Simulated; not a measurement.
A starting guess for MgTi3C2O2:

```xyz
16
Lattice="3.0400 0.0000 0.0000 -1.5200 2.6327 0.0000 0.0000 0.0000 18.6450" Properties=species:S:1:pos:R:3 pbc="T T T"
O      0.0000     0.0000    15.1367
Ti     0.0000     1.7551    16.1592
C      1.5200     0.8776    17.4021
Ti     0.0000     0.0000     0.0000
C      0.0000     1.7551     1.2429
Ti     1.5200     0.8776     2.4857
O      0.0000     0.0000     3.5082
Mg     0.0000     1.7551     4.6612
O      0.0000     0.0000     5.8143
Ti     1.5200     0.8776     6.8368
C      0.0000     1.7551     8.0796
Ti     0.0000     0.0000     9.3225
C      1.5200     0.8776    10.5653
Ti     0.0000     1.7551    11.8082
O      0.0000     0.0000    12.8307
Mg     1.5200     0.8776    13.9837
```

Question: What pressure and largest force component does DFT-r²SCAN+D4 with PAW potentials find here?

Answer: 14.9 GPa and 5.16 eV/Å.

Question: Cell and atoms are relaxed under the start's symmetry. What changes?

Answer: The volume grows by 7.0 % and the energy changes by -291 meV/atom; space group P6_3/mmc. Structure at the end of this first relaxation, on a 12 × 12 × 2 k-mesh:
```xyz
16
Lattice="3.0221 0.0000 0.0000 -1.5110 2.6172 0.0000 0.0000 0.0000 20.1921" Properties=species:S:1:pos:R:3 pbc="T T T"
O      0.0000     0.0000    16.4122
Ti     0.0000     1.7448    17.8310
C      1.5110     0.8724    18.9022
Ti     0.0000     0.0000     0.0000
C      0.0000     1.7448     1.2899
Ti     1.5110     0.8724     2.3611
O      0.0000     0.0000     3.7800
Mg     0.0000     1.7448     5.0480
O      0.0000     0.0000     6.3161
Ti     1.5110     0.8724     7.7349
C      0.0000     1.7448     8.8062
Ti     0.0000     0.0000    10.0961
C      1.5110     0.8724    11.3860
Ti     0.0000     1.7448    12.4572
O      0.0000     0.0000    13.8761
Mg     1.5110     0.8724    15.1441
```

A made-up cell: Mg was put between the layers of a stacked Ti3C2O2 MXene; neither database checked (COD, Materials Project) lists it. Whether it is the stable phase at ambient conditions was not checked. The cell was relaxed with r²SCAN+D4 under the symmetry of its start; whether a distortion lowers the energy is not shown. The run is not spin-polarised.

Potentials: the later of the program's two PAW sets.
